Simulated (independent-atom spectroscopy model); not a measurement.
## Electron backscattering and penetration of Er₂Fe₁₂P₇

Material: Er₂Fe₁₂P₇, density 8.049 g/cm³ (from a DFT-relaxed cell). Monte Carlo simulation with 6000 electron tracks, free-atom Dirac elastic cross sections and the Joy-Luo stopping power; no straggling, secondaries or channelling.

Beam tilt 70° from the normal.

```tsv
beam (keV)	backscatter coefficient	mean exit energy / beam energy	depth holding 99 % of tracks (nm)	median deposition depth (nm)	radius holding 90 % of exits (nm)
2	0.57	0.75	26	5.3	17
10	0.59	0.81	310	79	190
30	0.60	0.83	2000	500	1200
```

Run: 0.92 s of CPU time on 1 thread of Intel(R) Xeon(R) Processor @ 2.60GHz (shared host), peak memory 0.87 GiB.
